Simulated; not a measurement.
**EuCd3 in the AuCu3-type structure**

The computed numbers are results of PBE, scalar-relativistic (collinear spin) in a plane-wave PAW code at 420 eV, Γ-centred 8×8×8 mesh, 0.05 eV Gaussian smearing. The datasets are the program's generated set soft_2.

```
CELL_PARAMETERS angstrom
4.75863 0.00000 0.00000
0.00000 4.75863 0.00000
0.00000 0.00000 4.75863
ATOMIC_POSITIONS crystal
Eu 0.00000 0.00000 0.00000
Cd 0.00000 0.50000 0.50000
Cd 0.50000 0.50000 0.00000
Cd 0.50000 0.00000 0.50000
```

This is a trial structure made by placing the elements on a prototype's sites, so it needn't be the stable form.

Magnetic state: ferromagnetic, site spin moments Eu 6.88; Cd 0.05 μB.

The run above is the reference. The same cell was run again with other input settings; several of them aren't fit for production, so the rows show the settings' effect and aren't properties of the material.

| keys changed | outcome | ΔE (meV/atom) | P (GPa) | gap on the mesh (eV) | cell moment (μB) | largest force component (eV/Å) | SCF iterations | rough core-seconds | new warnings |
| --- | --- | --- | --- | --- | --- | --- | --- | --- | --- |
| none (reference) | converged | 0.0 | 0.0 | metal | 7.42 | 0.000 | – | – | – |
| scf.occupations.method: "gaussian" → "cold"; scf.occupations.width: 0.05 → 0.01; basis.ecutwfc: 420 → "550 eV"; basis.xc_grid: 2 | converged | -2.5 | 0.1 | metal | 7.42 | 0.000 | 13 | 40 | – |
| basis.ecutwfc: 420 → "29.4 Ry" | converged | 0.7 | 0.0 | metal | 7.42 | 0.000 | 13 | 22 | cutoff below recommended |
| scf.initial_density.chi_scale: 0.3 | converged | 0.0 | 0.0 | metal | 7.42 | 0.000 | 12 | 28 | – |
| scf.initial_density.chi_scale: 0.1 | converged | 0.0 | 0.0 | metal | 7.42 | 0.000 | 12 | 22 | – |

These changes also left energy (to 0.1 meV/atom), pressure, gap, moment and forces as in the reference: scf.algorithm: "direct_min"; basis.xc_grid: 3 | scf.initial_density.chi_scale: 0.0 | basis.ecutrho_ratio: 4 → 12.

ΔE is the energy with the smearing extrapolated to zero. It is left out where the change alters the Hamiltonian or the spin treatment. The varied runs start from atomic densities (corrected by the program's trained start where that serves), with the default search for lower states unless a row changes it, while the reference went on from a saved state, so a magnet may end in another state whatever the setting.

What happens with these changes: scf.occupations.width: 0.05 → 0.15; kpoints.mp_grid.shift: [0.5, 0.5, 0.5]?

outcome converged, ΔE (meV/atom) 1.6, P (GPa) 0.1, gap on the mesh (eV) metal, cell moment (μB) 7.49, largest force component (eV/Å) 0.000, SCF iterations 13, rough core-seconds 14.

1 further run (cut off, refused for memory, with changed atoms or starts, or in doubt) is left out.

Of the reference: Without a U the 4f levels of Eu lie too near the Fermi level, so their share of the states there, and what hangs on it, is overstated. These numbers lack spin–orbit coupling. The run wasn't fully tested for a lower electronic state. Site moments are of spin, integrated over atomic spheres. The moments were started parallel, and the real magnetic order may be another.

Hardware used for the timed runs behind this: 2 threads of Arm Neoverse V2. The hosts were shared, and the program was a development build.
